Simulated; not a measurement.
**CaCo2As2: changing the starting magnetic order**

```cif
data_structure
_symmetry_space_group_name_H-M 'I4/mmm'
_symmetry_Int_Tables_number 139
_cell_length_a 4.0087
_cell_length_b 4.0087
_cell_length_c 10.0940
_cell_angle_alpha 90.000
_cell_angle_beta 90.000
_cell_angle_gamma 90.000
_cell_volume 162.21
loop_
_atom_site_label
_atom_site_type_symbol
_atom_site_symmetry_multiplicity
_atom_site_Wyckoff_symbol
_atom_site_fract_x
_atom_site_fract_y
_atom_site_fract_z
_atom_site_occupancy
As1 As 4 e 0.50000 0.50000 0.13652 1
Co1 Co 4 d 0.50000 0.00000 0.25000 1
Ca1 Ca 2 a 0.00000 0.00000 0.00000 1
```

The cell is a database's computed one, not the measured one.

Kept alike: task single point; functional PBEsol; k mesh 7 × 7 × 7; occupations fermi-dirac, width 0.05 eV. Program: an electronic-structure code, built-in PAW, cutoff 420 eV. The mesh is that of the run's cell of 5 atoms. No spin-orbit coupling.

| starting magnetic order | largest site moment (μB) | moment of the cell (μB) | free energy over the lowest row (meV/atom) |
| --- | --- | --- | --- |
| antiferromagnetic | 0.65 | 1.33 | 0.00 |
| antiferromagnetic start, larger moments | 0.65 | 1.33 | 0.00 |
| ferrimagnetic | 0.65 | 1.33 | 0.00 |
| ferromagnetic | 0.65 | 1.33 | 0.00 |
| ferromagnetic start, larger moments | 0.65 | 1.33 | 0.00 |
| non-magnetic | 0.00 | 0.00 | 16.71 |
| random collinear | 0.65 | 1.33 | 0.00 |

For a metal such a mesh leaves the last digits unconverged. Moments of the cell are magnitudes, and a label names the start alone. The runs hold the magnetic state that their start led to, which needn't be the lowest. The row without spin has no moments by construction. Site moments count inside each atom's sphere or projector. All rows use potentials made for PBE.

Problem. What does the starting magnetic order change here?

Solution. The largest site moment runs from 0.00 (non-magnetic) to 0.65 μB (antiferromagnetic; antiferromagnetic start, larger moments; ferrimagnetic; ferromagnetic; ferromagnetic start, larger moments; random collinear). The moment of the cell runs from 0.00 (non-magnetic) to 1.33 μB (antiferromagnetic; antiferromagnetic start, larger moments; ferrimagnetic; ferromagnetic; ferromagnetic start, larger moments; random collinear). The free energy is lowest at antiferromagnetic; antiferromagnetic start, larger moments; ferrimagnetic; ferromagnetic; ferromagnetic start, larger moments; random collinear, and 16.71 meV an atom higher at non-magnetic. Starts that end at one energy have found one state: antiferromagnetic; antiferromagnetic start, larger moments; ferrimagnetic; ferromagnetic; ferromagnetic start, larger moments; random collinear.

Timing: 7 timed runs behind this (PBEsol single point; inputs of 5 atoms) took 4.3 to 35 s of wall time each (median 26 s), on 2 threads of Arm Neoverse V2 or Intel Xeon Platinum 8259CL (Skylake/Cascade Lake). Launch command: `dft run input.yaml --threads 2 --pin off --max-ram 5632MiB --backend cpu --events-out ev --progress --plain --runs-dir out`. The hosts were shared, so the times are rough. The program was a development build.
